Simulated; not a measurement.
GdO:
```xyz
2
Lattice="0.0000 2.6799 2.6799 2.6799 0.0000 2.6799 2.6799 2.6799 0.0000" Properties=species:S:1:pos:R:3 pbc="T T T"
Gd     0.0000     0.0000     0.0000
O      4.0198     4.0198     4.0198
```
Starting moments (μB, in the order of the atoms Gd O): 7.8 0.1.

Relaxed with r²SCAN.

### Question
Map the spin density (μB/Å³) on the plane through (0.000, 0.000, 0.000) spanned by u = [1, 0, 0] and v = [-1, 1, 1] in lattice vectors, from plane-wave PAW r²SCAN.

### Answer
x is the fraction of u, y of v (the angle between them is 90°; rows are the nearest grid lines); atoms in the plane: Gd at (0.00, 0.00), O at (0.50, 0.75).
```
y \ x   0.000  0.105  0.158   0.263   0.368  0.474  0.526   0.632   0.737  0.842  0.895   1.00
------  -----  -----  -----  ------  ------  -----  -----  ------  ------  -----  -----  -----
1.00     15.6   6.94   2.30   0.100   0.028  0.023  0.023   0.028   0.100   2.30   6.94   15.6
0.926    6.97   2.95  0.969   0.066   0.011  0.004  0.004   0.011   0.066  0.970   2.95   6.97
0.852   0.438  0.209  0.102   0.023   0.010  0.012  0.012   0.010   0.023  0.102  0.208  0.438
0.778   0.021  0.018  0.013   0.005   0.021  0.058  0.058   0.021   0.005  0.013  0.018  0.021
0.704   0.010  0.008  0.005  -0.001   0.008  0.047  0.047   0.008  -0.001  0.005  0.008  0.010
0.630   0.008  0.006  0.004  -0.001  -0.002  0.004  0.004  -0.002  -0.001  0.004  0.006  0.008
0.556   0.007  0.006  0.006   0.005   0.005  0.007  0.007   0.005   0.005  0.006  0.006  0.007
0.444   0.007  0.010  0.013   0.024   0.038  0.046  0.046   0.038   0.024  0.013  0.010  0.007
0.370   0.008  0.014  0.021   0.041   0.064  0.077  0.077   0.064   0.041  0.021  0.014  0.008
0.296   0.010  0.019  0.029   0.056   0.081  0.094  0.094   0.081   0.056  0.029  0.019  0.010
0.222   0.021  0.030  0.040   0.066   0.087  0.096  0.096   0.087   0.066  0.040  0.030  0.021
0.148   0.438  0.200  0.109   0.073   0.079  0.083  0.083   0.079   0.073  0.109  0.201  0.438
0.0741   6.97   2.89  0.910   0.087   0.056  0.055  0.055   0.056   0.087  0.909   2.89   6.97
0.000    15.6   6.94   2.30   0.100   0.028  0.023  0.023   0.028   0.100   2.30   6.94   15.6
```

The density is the valence pseudo-density with augmentation charge, so density and ELF within about 1 Å of a nucleus are not all-electron values.

Space group F-43m (zinc blende). The workflow started from an entry of the Crystallography Open Database (COD). Its standing as an ambient phase is unchecked. The r²SCAN relaxation kept the symmetry of its start; its stability against distortions is not shown here. The final state is ferromagnetic, the only order run, not a proven ground state. The cell computed holds one magnetic atom, so no antiferromagnetic order was within reach. The 4f shell is in the valence, and the state reached may lie above the lowest one. Other orbital occupations within this spin state were not tried. No Hubbard U is applied. Spin–orbit coupling is left out wherever it is not named.

Potentials: the later of the program's two PAW sets.
